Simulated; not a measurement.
SiO$_{2}$: computed property card

SiO₂:
```
CELL_PARAMETERS angstrom
      2.61284     0.00000     0.00000
     -1.30642     2.26278     0.00000
      0.00000     0.00000     9.87882
ATOMIC_POSITIONS crystal
  Si 0.33333 0.66667 0.25000
  Si 0.66667 0.33333 0.75000
  O  0.33333 0.66667 0.64016
  O  0.66667 0.33333 0.14016
  O  0.66667 0.33333 0.35984
  O  0.33333 0.66667 0.85984
```

Space group P6_3/mmc (No. 194); conventional cell a = b = 2.6128 Å, c = 9.8788 Å, α = β = 90.00°, γ = 120.00°.

Method: the unnamed program at the PBE+D3(BJ) level (PAW). Geometry: relaxed at this level of theory. Other levels are named where they apply.

Cell and energy:

* **Volume per atom**: 9.73 Å³
* **Density**: 3.42 g/cm³
* **Formation energy from the elements (no fitted shifts)**: -1.73 eV/atom

Electronic structure:

- Band gap: 3.13 eV (indirect)
- Valence-band maximum: off the standard path, at k = (0.255, 0.271, 0.000) in fractions of the reciprocal vectors
- Conduction-band minimum: at Γ
- Smallest direct gap on the standard path: 3.64 eV
- Electron effective mass: 0.32, 0.32, 0.83 mₑ (principal values)
- HSE06 gap on the PBE+D3(BJ) cell: 4.91 eV

Dielectric response:

- Electronic dielectric constant ε∞ (DFPT) = 3.89 (xx = yy), 2.67 (zz)
- Born charges (a third of the trace) = Si +3.11, O -1.55 e

Phonons:

* **Highest zone-centre frequency (without LO–TO term)**: 889 cm⁻¹
* **Zone-centre stability**: unstable, softest mode 272i cm⁻¹
* **Dynamical stability on the path**: unstable, down to 272i cm⁻¹

Charges:

Bader charges: Si +3.10, O -1.55 e

The cell is a constructed one: a structure type filled with these elements; the Crystallography Open Database files this formula in space group No. 194, but the cells were not matched. It is not the phase usual at ambient conditions (space group No. 92, 152, 154). Symmetry was held in the PBE+D3(BJ) relaxation. The volume moved by 33 % from the start of the relaxation. The references are the lowest solids computed at this level, not always the standard phases (solids in place of the gases).

Potentials: the later of the program's two PAW sets.
